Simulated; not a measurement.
The relaxed structure here is a generated cell of SiRu3: the first start was made by placing the elements on the sites of a structure type, and the end was not matched to a known phase here, so it may be hypothetical.

One stationary structure of SiRu₃. Space group Pm-3n (No. 223), A15 (Cr3Si type). The numbers are results of r2SCAN (plane waves to 500 eV, PAW, scalar-relativistic), not measurements.

```cif
data_Ru6Si2
_chemical_formula_sum 'Ru6 Si2'
_space_group_name_H-M_alt 'P 1'
_space_group_IT_number 1
_cell_length_a 4.76073
_cell_length_b 4.76073
_cell_length_c 4.76073
_cell_angle_alpha 90.000
_cell_angle_beta 90.000
_cell_angle_gamma 90.000
loop_
_space_group_symop_operation_xyz
  'x, y, z'
loop_
_atom_site_label
_atom_site_type_symbol
_atom_site_fract_x
_atom_site_fract_y
_atom_site_fract_z
_atom_site_occupancy
Ru1 Ru 0.25000 0.00000 0.50000 1
Ru2 Ru 0.75000 0.00000 0.50000 1
Ru3 Ru 0.00000 0.50000 0.25000 1
Ru4 Ru 0.00000 0.50000 0.75000 1
Ru5 Ru 0.50000 0.25000 0.00000 1
Ru6 Ru 0.50000 0.75000 0.00000 1
Si1 Si 0.00000 0.00000 0.00000 1
Si2 Si 0.50000 0.50000 0.50000 1
```

For SiRu3, the volume per atom comes out as 13.49 Å³ and the band gap is zero (metallic). The density of states at the Fermi level comes out as about 1.3 states/eV/atom (0.05 eV Fermi–Dirac broadening, 10×10×10 k-mesh). The shortest distances is Ru–Ru 2.38 Å; Ru–Si 2.66 Å and the k-mesh is 10×10×10.

No spin polarisation in the result.

The run could not lower the symmetry of its start; a shaken copy of this end point relaxes with r2SCAN to Cmcm (No. 63), 0.47 eV/atom lower.
